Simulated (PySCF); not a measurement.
**What different calculations give for F3Ti+ (SMILES [F][Ti+]([F])[F])**

**Molecular properties.** Highest occupied level: -18.92 eV (B3LYP/def2-TZVPD, PySCF) [1]. Highest occupied level: -17.16 eV (PBE/def2-TZVPD, PySCF) [1]. Mean static polarisability: 24.6 bohr³ (B3LYP/def2-TZVPD, PySCF) [1]. Mean static polarisability: 25.6 bohr³ (PBE/def2-TZVPD, PySCF) [1]. Orbital gap: 7.42 eV (B3LYP/def2-TZVPD, PySCF) [1]. Orbital gap: 5.22 eV (PBE/def2-TZVPD, PySCF) [1].

[1] gas phase, geometry PBE0-D3(BJ)/def2-SVP.

Levels differ between rows, so values are not all on one footing.
